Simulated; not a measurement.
# One compound in many structure types

Relaxing one composition in several structure types shows which are competitive, which pressure would favour, and how volume and gap change with structure.

Tl, hcp (Mg type) serves as the reference. The reference is the lowest phase computed, which need not be the stable form in nature.

Data:

Computed with a plane-wave PAW program. energy: r²SCAN, total energy at 0 K with the change to a 700 eV cutoff added (comparable within one formula alone); volume per atom: r²SCAN, relaxed cell; gap: r²SCAN.

The figures follow from the printed values by these rules: ΔE = E − E_ref; ΔV = V − V_ref; temperature scale ΔE/k_B = 11.605 K/meV × ΔE.

```csv
crystal,E (eV/atom),V (Å³/atom),gap (eV),ΔE (meV/atom),ΔV (Å³/atom),ΔE/k_B (K)
"Tl, 9R (Sm type)",−11458.574,30.18,0.00,10.0,0.11,120
"Tl, dhcp (α-La type)",−11458.569,29.87,0.00,15.0,−0.20,170
"Tl, β-Sn type",−11458.501,31.59,0.00,83.0,1.52,960
"Tl, hcp (Mg type), reference",−11458.584,30.07,0.00,0.0,0.00,0
```

Model phases, started by placing the elements on a structure type or from a typed cell, with no claim that they are known: Tl, β-Sn type. Runs started from generated or typed cells of the structure named: Tl, hcp (Mg type). No claim is made that these are known or stable phases: Tl, 9R (Sm type); Tl, dhcp (α-La type). No gap (0.00) means none at this level, which can close a small real gap. Spin–orbit coupling is left out unless named.

Worked example:

For Tl, 9R (Sm type), step by step:

ΔE = 1000 × (−11458.574 − (−11458.584)) = 10.0 meV/atom; ΔV = 30.18 − 30.07 = 0.11 Å³/atom; ΔE/k_B: 11.605 × 10.0 = 120 K.

Result:

In order of ΔE, lowest first: Tl, hcp (Mg type) (0.0 ± 5.0), Tl, 9R (Sm type) (10.0 ± 5.0) ≈ Tl, dhcp (α-La type) (15.0 ± 5.0), Tl, β-Sn type (83.0 ± 5.0). The ± follows from allowances picked for this note (energy 0.004 eV/atom, 3 meV/atom on the figure itself), carried to first order and added in quadrature, each row's own inputs moving alone; ≈ joins neighbours closer than their two ± added in quadrature.

Denser than the reference, so favoured by pressure; with fixed volumes the enthalpies cross at P ≈ 0.1602 ΔE/|ΔV|: Tl, dhcp (α-La type) 0.1602 × 15.0/0.20 = 12 GPa. Each is against the reference alone, so another phase may come first, and differences in compressibility move them.

Caveats:

Vibrational free energy is left out, and phases that were not computed could lie lower. Rows are a sample of the computed phases of this formula. Limits of the draw: a spread of over 30 meV/atom, none over 0.9 eV/atom above the reference, within 8 meV/atom of the lowest or within 3 meV/atom of a neighbour. As a rule kept out of such tables: 4f compounds, open-shell compounds run without a Hubbard term, cells found unstable in the tests at hand, cells close to a higher symmetry, and runs set to a pressure or over 12 % in volume from the crystal's fullest run.
